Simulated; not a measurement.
BaZrO3 (nearly cubic perovskite, space group No. 140) under volume change, r²SCAN in a plane-wave PAW code, shape and atoms relaxed at each volume.

```csv
V (Å³/atom),E − E(relaxed) (meV/atom),P (GPa),gap on the k-mesh (eV)
13.530,69.4,18.00,4.06
13.976,29.2,11.09,3.97
14.422,6.9,5.10,3.86
14.868,0.0,0.00,3.74
15.314,6.5,-4.53,3.66
15.760,24.4,-8.35,3.57
16.206,52.3,-11.63,3.49
```

Question: What does a third-order Birch–Murnaghan fit give for V₀, B₀ and B′?

Answer: V₀ = 14.86 Å³/atom, B₀ = 159 GPa, B′ = 3.9.

Question: How does the gap respond to pressure near equilibrium?

Answer: dE_g/d ln V ≈ -3.2 eV, so dE_g/dP = −(dE_g/d ln V)/B₀ ≈ 20 meV/GPa (for the gap sampled on this mesh).

Space group I4/mcm (nearly cubic perovskite). The cell at the relaxed volume lies within 0.15 Å of space group Pm-3m (cubic perovskite). Its tetragonal strain grows under compression and all but vanishes on expansion, so the curves include this change of shape. The r²SCAN relaxation kept the symmetry of its start. No spin polarisation was allowed. Spin–orbit coupling is left out wherever it is not named.

Potentials: the later of the program's two PAW sets.
